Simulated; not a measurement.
# Polymorphs of MgZr₂N

These are results of DFT PBE, scalar-relativistic, plane waves, PAW, not measurements. Settings: cutoff 420 eV, Γ-centred meshes spaced at most about 0.3 Å⁻¹, and about 0.25 Å⁻¹ or finer for metals (2π included), Gaussian smearing. No spin polarisation.

The zero of energy is the elements' standard structures at the same level (N₂ as a molecule); no fitted shifts are applied.

Temperature and zero-point effects are left out. Only the structures computed here compete, so a lower one can exist.

Invented guesses were relaxed alike, and ends that match in structure were merged. ΔE counts from the first row. Coordination counts Mg or Zr atoms around N (for each partner element, those within 1.25 times its shortest distance or 1.15 times the sum of covalent radii, where it is the nearest in units of that sum or under 1.3; a plus sign parts groups by distance over the sum of covalent radii). The ends were matched against large subsets of the Crystallography Open Database and the Materials Project, so a missing match doesn't prove that a structure is unreported.

```tsv
#	reached from	type and space group	atoms	Å³/atom	coordination	ΔE (meV/atom)	gap on mesh (eV)	in databases
1	ScAgSe2 type (P-3m1)	P-3m1 (No. 164)	4	18.0	N 6	0	0.00	no match
2	Co2SbAs type (P-6m2)	P-6m2 (No. 187)	4	18.1	N 6	291	0.00	no match
3	Pr2CuAg type (P4/mmm)	P4/mmm (No. 123)	4	16.9	N 8	577	0.00	no match
4	random cell	R-3m (No. 166)	4	21.9	N 2	1093	0.00	no match
5	random cell	P6/mmm (No. 191)	4	23.3	N 2	1118	0.00	no match
6	NaLi2N type (P6/mmm)	P6/mmm (No. 191)	4	17.7	N 2+6	1257	0.00	no match
```

The lowest: Space group P-3m1 (No. 164), trigonal, a = 3.253 Å, c = 7.847 Å. Mg is surrounded by 6 Mg at 3.25 Å and 6 Zr at 3.26 Å; around Zr lie 3 N at 2.26 Å, 9 Zr at 3.14–3.25 Å and 3 Mg at 3.26 Å; N has 6 Zr at 2.26 Å. Its energy over the elements is −0.85 eV/atom. A negative formation energy is needed for stability but isn't enough: competing phases decide. An observed structure of this formula, if there is one, may be missing.

```cif
data_structure
_symmetry_space_group_name_H-M 'P 1'
_symmetry_Int_Tables_number 1
_cell_length_a 3.2534
_cell_length_b 3.2534
_cell_length_c 7.8474
_cell_angle_alpha 90.000
_cell_angle_beta 90.000
_cell_angle_gamma 120.000
_cell_volume 71.93
loop_
_atom_site_label
_atom_site_type_symbol
_atom_site_fract_x
_atom_site_fract_y
_atom_site_fract_z
_atom_site_occupancy
Mg1 Mg 0.00000 0.00000 0.50000 1
Zr1 Zr 0.33333 0.66667 0.16025 1
Zr2 Zr 0.66667 0.33333 0.83975 1
N1 N 0.00000 0.00000 0.00000 1
```

The second: Space group P-6m2 (No. 187), hexagonal, a = 3.197 Å, c = 8.159 Å. Mg is surrounded by 6 Mg at 3.20 Å and 6 Zr at 3.23 Å; Zr has 3 N at 2.33 Å, 1 Zr at 2.85 Å, 6 Zr at 3.20 Å and 3 Mg at 3.23 Å; around N lie 6 Zr at 2.33 Å. Counting Mg or Zr atoms around N, the first and the second both have N 6. Shaken at random and relaxed again, row 1 came back. Cells without such a test can be saddle points. Some structure types and database cells were kept out of the candidates from the start, so a known form may be missing.
